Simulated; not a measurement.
**SrAc3**

Level of theory: DFT, LDA, scalar-relativistic, no spin polarisation; plane waves to 600 eV with PAW datasets, 8×8×8 k-mesh, Gaussian smearing of 0.05 eV. The datasets are the program's generated set soft_2.

```yaml
crystal:
  lattice:
    - [-2.81473, 2.81473, 5.57750]
    - [2.81473, -2.81473, 5.57750]
    - [2.81473, 2.81473, -5.57750]
  atoms:
    - { symbol: Ac, position: [0.50000, 0.50000, 0.00000] }
    - { symbol: Ac, position: [0.75000, 0.25000, 0.50000] }
    - { symbol: Ac, position: [0.25000, 0.75000, 0.50000] }
    - { symbol: Sr, position: [0.00000, 0.00000, 0.00000] }
```

The chain of runs began from a structure of the Materials Project database, expanded in volume; all values here are this work's own. Such entries can be computed or ordered models and not known phases.

At this volume the pressure is -1.4 GPa; it isn't quite the equilibrium of this level of theory.

Path: Γ–X–P–N–Γ–M–S | S0–Γ | X–R | G–M, with Γ = (0.000, 0.000, 0.000), X = (0.000, 0.000, 0.500), P = (0.250, 0.250, 0.250), N = (0.000, 0.500, 0.000), M = (0.500, 0.500, -0.500), S = (0.314, 0.686, -0.314), S0 = (-0.314, 0.314, 0.314), R = (-0.127, 0.127, 0.500), G = (0.500, 0.500, -0.127) in reciprocal vectors of the calculation's cell.

Levels between -5 and 3 eV from the Fermi level at the path's named points:
| point | below E_F (eV) | above E_F (eV) |
| --- | --- | --- |
| Γ | -4.13 -1.79 -1.01 -0.88 -0.25 | 0.27 0.27 0.83 0.83 1.75 1.90 1.92 1.95 1.95 2.85 |
| X | -2.01 -1.91 -1.24 -0.77 | 0.19 0.24 0.66 0.72 1.41 1.48 1.50 1.64 1.91 1.93 2.31 2.68 |
| P | -1.66 -1.63 -1.63 -1.50 | 0.59 0.59 0.79 1.18 1.27 1.38 1.38 1.59 1.68 1.85 1.85 2.21 |
| N | -2.08 -1.66 -0.54 -0.37 -0.21 -0.01 | 0.19 0.36 0.42 0.88 0.88 1.16 2.48 2.67 2.67 2.68 2.96 |
| M | -2.40 -2.05 -1.88 -1.67 -0.98 -0.98 -0.33 | 0.21 1.35 1.59 2.34 2.34 2.94 2.94 |
| S and S0 | -1.80 -1.54 -1.42 -0.91 -0.50 0.00 | 0.15 0.34 0.82 0.86 1.37 1.48 2.16 2.25 2.79 2.91 3.00 |
| R and G | -1.91 -1.90 -1.08 -0.74 | 0.01 0.24 0.27 0.36 1.19 1.28 1.60 1.71 1.73 1.77 2.77 2.81 |

Question: By these bands, is it a metal or an insulator, and if it has a gap, where are the band edges on this path?

Answer: A metal: bands cross the Fermi level.

The calculation's cell holds 73 valence electrons, an odd number. Without magnetic order each band takes two, so one stays part-filled and the crystal must be a metal.

These numbers lack spin–orbit coupling.

Time and hardware: the LDA single point behind this (4 atoms in its input) took 1.8 min on 4 threads (processor not recorded). Command: `dft run input.yaml --threads 4 --pin off --max-ram 4096MiB --backend cpu --events-out ev --progress --plain --runs-dir out`. The program was a development build.
